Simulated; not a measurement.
InRh$_{3}$N:
```
InRh3N
1.0
    4.06327     0.00000     0.00000
    0.00000     4.06327     0.00000
    0.00000     0.00000     4.06327
In Rh N
1 3 1
Direct
  0.00000   0.00000   0.00000
  0.00000   0.50000   0.50000
  0.50000   0.00000   0.50000
  0.50000   0.50000   0.00000
  0.50000   0.50000   0.50000
```

Relaxed with PBEsol. Special points in fractions of this cell's reciprocal vectors: Γ (0.000, 0.000, 0.000); X (0.000, 0.500, 0.000); M (0.500, 0.500, 0.000); R (0.500, 0.500, 0.500).

Problem. List the band energies nearest the Fermi level at these points for plane-wave PAW PBEsol.

Solution. In eV from the Fermi level; about four levels below and three above (degenerate sets whole), none deeper than 8.9 eV; points with the same levels are listed once.

```
k                                  below                above
---  -----------------------------------  -------------------
Γ ↑              -0.08 -0.08 -0.08 -0.03       1.65 1.65 1.65
X ↑              -1.18 -0.63 -0.63 -0.08  2.11 2.28 4.98 4.98
M ↑              -1.71 -1.70 -1.30 -0.54       0.04 0.52 0.52
R ↑        -1.25 -1.25 -0.24 -0.24 -0.24       2.20 2.20 2.20
Γ ↓  -1.69 -1.69 -1.69 -0.01 -0.01 -0.01  0.02 1.66 1.66 1.66
X ↓               -1.14 -0.56 -0.56 0.00  2.15 2.31 5.00 5.00
M ↓              -1.68 -1.64 -1.26 -0.52       0.11 0.58 0.58
R ↓        -1.22 -1.22 -0.18 -0.18 -0.18       2.25 2.25 2.25
```

Space group Pm-3m (anti-perovskite). The start of the workflow was typed in or built on a structure type; neither database checked (COD, Materials Project) lists it. Whether it is the stable phase at ambient conditions was not checked. The PBEsol relaxation kept the symmetry of its start; whether a distortion lowers the energy is not shown. The run is spin-polarised and ended weakly ferromagnetic, with 0.24 μB per cell; whether this is the lowest magnetic state was not checked. Spin–orbit coupling is left out wherever it is not named.

Potentials: the earlier of the program's two PAW sets. The files were generated under PBE; for other functionals the program regenerates the frozen cores, and for LDA and PBEsol the local potential too.
